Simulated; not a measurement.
CuSn: what symmetry allows forces and stress to be

```yaml
crystal:
  lattice:
    - [4.46084, 0.00000, 0.00000]
    - [-2.23042, 3.86320, 0.00000]
    - [0.00000, 0.00000, 4.95702]
  atoms:
    - { symbol: Cu, position: [0.00000, 0.00000, 0.98034] }
    - { symbol: Cu, position: [0.00000, 0.00000, 0.48034] }
    - { symbol: Sn, position: [0.33333, 0.66667, 0.26966] }
    - { symbol: Sn, position: [0.66667, 0.33333, 0.76966] }
```

These are results of DFT PBEsol, scalar-relativistic, plane waves, PAW, not measurements.

Settings: cutoff 420 eV, Γ-centred mesh 9×9×8 on the computed 4-atom cell, Gaussian smearing of 0.10 eV; no spin polarisation.

This distorted cell has space group P6_3mc, with 12 operations.

**Question.** Without a calculation: in which directions can each atom feel a force?

**Answer.** A force must be left unchanged by every operation that keeps its atom in place, so it lies in the space that those operations leave fixed. Atoms that the group maps onto each other feel forces of one size.
```tsv
atom	site symmetry	operations at the site	equivalent to atom	allowed force (Cartesian)
Cu1	3m.	6	1	along (0.00, 0.00, 1.00)
Cu2	3m.	6	1	along (0.00, 0.00, 1.00)
Sn3	3m.	6	3	along (0.00, 0.00, 1.00)
Sn4	3m.	6	3	along (0.00, 0.00, 1.00)
```

That leaves 2 independent force components of 12, tied by 1 condition that the forces sum to zero, so 1 remains. A relaxation in this cell that keeps the symmetry moves the atoms in these directions alone.

**Question.** And the stress tensor?

**Answer.** It must be invariant under the point group, which leaves 2 independent components: yz, xz, xy vanish; xx = yy.

**Question.** Do the computed values obey this?

**Answer.** Yes. Forces (eV/Å):
```
Cu1  0.000  0.000  0.173
Cu2  0.000  0.000  0.173
Sn3  0.000  0.000 -0.173
Sn4  0.000  0.000 -0.173
```

Stress (GPa, compression positive, xx yy zz yz xz xy): -10.86 -10.86 -5.00 0.00 0.00 0.00. The program imposes the same operations on density, forces and stress, so this confirms the analysis and is no independent test of the calculation.

Timing: the PBEsol single point behind this (4 atoms in its input) took 33 s of wall time on one thread (processor not recorded). The command was `dft run input.yaml --threads 1 --pin off --max-ram 1331MiB --backend cpu --events-out ev --progress --plain --runs-dir out`. The program was a development build.
